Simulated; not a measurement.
AlRu:
```yaml
crystal:
  lattice:
    - [1.42917, 0.82513, 3.92289]
    - [-1.42917, 0.82513, 3.92289]
    - [0.00000, -1.65026, 3.92289]
  atoms:
    - { symbol: Al, position: [0.00000, 0.00000, 0.00000] }
    - { symbol: Ru, position: [0.50000, 0.50000, 0.50000] }
```

Relaxed with r²SCAN. Special points in fractions of this cell's reciprocal vectors: Γ (0.000, 0.000, 0.000); T (0.500, 0.500, 0.500); H2 (0.804, 0.196, 0.500); H0 (0.500, -0.196, 0.196); L (0.500, 0.000, 0.000); S0 (0.348, -0.348, 0.000); S2 (0.652, 0.000, 0.348); F (0.500, 0.000, 0.500).

### Question
List the band energies nearest the Fermi level at these points for DFT-r²SCAN with PAW potentials.

### Answer
In eV from the Fermi level; about four levels below and three above (degenerate sets whole), none deeper than 8.9 eV; … stands for higher levels left out; points with the same levels are listed once.

```
k                           below           above
--  -----------------------------  --------------
Γ   -1.79 -1.79 -0.34 -0.25 -0.25          6.80 …
T         -1.81 -1.81 -0.03 -0.03          9.72 …
H2        -3.73 -3.51 -2.79 -1.66  0.50 3.03 4.05
L         -4.80 -3.33 -2.75 -1.26  1.59 3.61 4.29
S0        -3.69 -3.62 -2.86 -1.90  0.75 2.77 4.37
F         -4.43 -3.27 -1.85 -0.84  0.83 1.59 4.37
```

Space group R-3m. The cell is a constructed one: a structure type filled with these elements; neither database checked (COD, Materials Project) lists it. COD files the formula under space group No. 221, so this cell is another polymorph or a model. Its standing as an ambient phase is unchecked. The r²SCAN relaxation kept the symmetry of its start; whether a distortion lowers the energy is not shown. No spin polarisation was allowed. Spin–orbit coupling is left out wherever it is not named.

Potentials: the later of the program's two PAW sets.
